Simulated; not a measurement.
BaCd2P2:
```
BaCd2P2
1.0
    4.44639     0.00000     0.00000
   -2.22320     3.85069     0.00000
    0.00000     0.00000     7.60010
Ba Cd P
1 2 2
Direct
  0.00000   0.00000   0.00000
  0.66667   0.33333   0.36869
  0.33333   0.66667   0.63131
  0.66667   0.33333   0.73452
  0.33333   0.66667   0.26548
```

Relaxed with PBE. Special points in fractions of this cell's reciprocal vectors: Γ (0.000, 0.000, 0.000); M (0.500, 0.000, 0.000); K (0.333, 0.333, 0.000); A (0.000, 0.000, 0.500); L (0.500, 0.000, 0.500); H (0.333, 0.333, 0.500).

Problem. List the band energies nearest the valence-band maximum at these points for PBE (plane waves, PAW).

Solution. In eV from the valence-band maximum; about four levels below and three above (degenerate sets whole), none deeper than 8.9 eV; points with the same levels are listed once.

```json
[
 {"k": "Γ", "below": "-1.05 -1.05 -0.09 0.00 0.00", "above": "0.76 0.89 2.15"},
 {"k": "M", "below": "-1.78 -1.72 -1.70 -1.21", "above": "1.15 3.01 3.02"},
 {"k": "K", "below": "-3.21 -1.49 -1.49 -1.28", "above": "2.87 2.87 3.43 3.43"},
 {"k": "A", "below": "-0.65 -0.65 -0.59 -0.59", "above": "0.75 1.84 2.92 2.92"},
 {"k": "L", "below": "-2.24 -2.08 -0.68 -0.66", "above": "1.21 2.17 2.37"},
 {"k": "H", "below": "-2.71 -1.98 -1.57 -1.57", "above": "2.43 2.43 4.02 4.02"}
]
```

Space group P-3m1. The first step of the workflow began from a Materials Project structure, measured or hypothetical; the Crystallography Open Database copy checked does not list it. Whether it is the stable phase at ambient conditions was not checked. The cell was relaxed with PBE under the symmetry of its start; whether a distortion lowers the energy is not shown. Spin–orbit coupling is left out wherever it is not named.

Potentials: the later of the program's two PAW sets.
